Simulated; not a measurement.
Course of a relaxation: HgF₂

Recipe of this trial structure of HgF₂: sheets of the CuF2 type stacked in turn (P6_3/mmc, No. 194) (elements of the layers in order: HgF2 (CuF2 type), HgF2 (CuF2 type)). A sheet's type names the database crystal that the layer was cut from.

```
Hg F
1.0
     2.85059    0.00000    0.00000
    -1.42529    2.46868    0.00000
     0.00000    0.00000   12.34567
Hg F
2 4
Direct
  0.33333 0.66667 0.75000
  0.66667 0.33333 0.25000
  0.33333 0.66667 0.60206
  0.33333 0.66667 0.89794
  0.66667 0.33333 0.39794
  0.66667 0.33333 0.10206
```

Method: DFT PBE+D3(BJ), scalar-relativistic, plane waves, PAW. Cutoff 420 eV, Gaussian smearing, Γ-centred meshes. Cell and atoms relax first on a coarse mesh and then on a converged one. In between, the cell is made exact in the group found at 0.06 Å. The steps can't lower the symmetry of their start. No spin polarisation.

Steps on the 6×6×2 mesh (6 atoms, 43 steps). The free energy counts from the last step; some steps are skipped; the plane-wave basis is renewed at times, which shifts energy and pressure.

```csv
step,ΔF (meV/atom),V (Å³/atom),P (GPa),largest force component (eV/Å)
1,720.8,14.48,29.55,3.334
3,437.4,17.42,1.52,0.156
5,431.4,17.40,-0.04,0.008
8,340.1,20.15,0.32,0.008
10,309.4,20.40,1.58,0.008
12,305.1,23.35,-0.25,0.020
14,278.4,24.28,0.46,0.014
16,266.1,25.78,0.45,0.025
19,266.5,27.64,0.00,0.004
21,255.3,28.55,0.33,0.076
23,255.6,29.06,-0.07,0.028
25,244.2,29.87,0.22,0.037
28,236.0,29.40,0.01,0.231
30,217.6,28.06,-1.54,0.174
32,155.1,24.95,0.54,1.100
34,57.7,21.43,1.12,0.994
36,10.5,18.70,1.74,0.142
39,3.1,18.83,0.73,0.016
41,0.7,19.40,0.35,0.013
43,0.0,19.73,0.17,0.000
```

The relaxed structure, after a last relaxation on the converged mesh:

Space group P6_3/mmc (No. 194). a = 4.606 Å, b = 4.606 Å, c = 6.516 Å, α = 90.00°, β = 90.00°, γ = 120.00°
```csv
atom,site,symmetry,x,y,z
Hg,2d,-6m2,0.3333,0.6667,0.7500
F,4f,3m.,0.3333,0.6667,0.4445
```

The symmetry stays P6_3/mmc (No. 194). The volume per atom grows by 37.8 %, from 14.5 to 20.0 Å³. The shortest distance goes from 1.83 Å (Hg–F) to 1.99 Å (Hg–F). The ratio c/a of the conventional cell changes by a factor of 0.33. The energy falls by about 0.72 eV/atom (the start's value is from the coarse mesh). The end is written in a standard setting, so origin, axes and order of atoms can differ from the start's. Hg is surrounded by 2 F at 1.99 Å; F has 1 Hg at 1.99 Å.

| Property | Result |
| --- | --- |
| Volume per atom | 20.0 Å³ |
| Density | 6.6 g/cm³ |
| Formation energy | −1.293 eV/atom |
| Gap on the 6×6×4 mesh of the 6-atom cell | 2.64 eV |

Formation energies are uncorrected and refer to the elements' standard structures at the same level (F₂ as a molecule). The references include crystalline Hg.

The last run used Gaussian smearing of 0.02 eV. Spin–orbit coupling, which can matter for Hg, is left out. Kohn–Sham gaps at this level usually fall short of measured ones. The missing spin–orbit coupling can work the other way here. A structure relaxed within its symmetry needn't be a true minimum. In all, the 4 runs took 8.5 min on 1 thread of Intel(R) Xeon(R) Processor @ 2.50GHz (Skylake/Cascade Lake), with other jobs on the host.
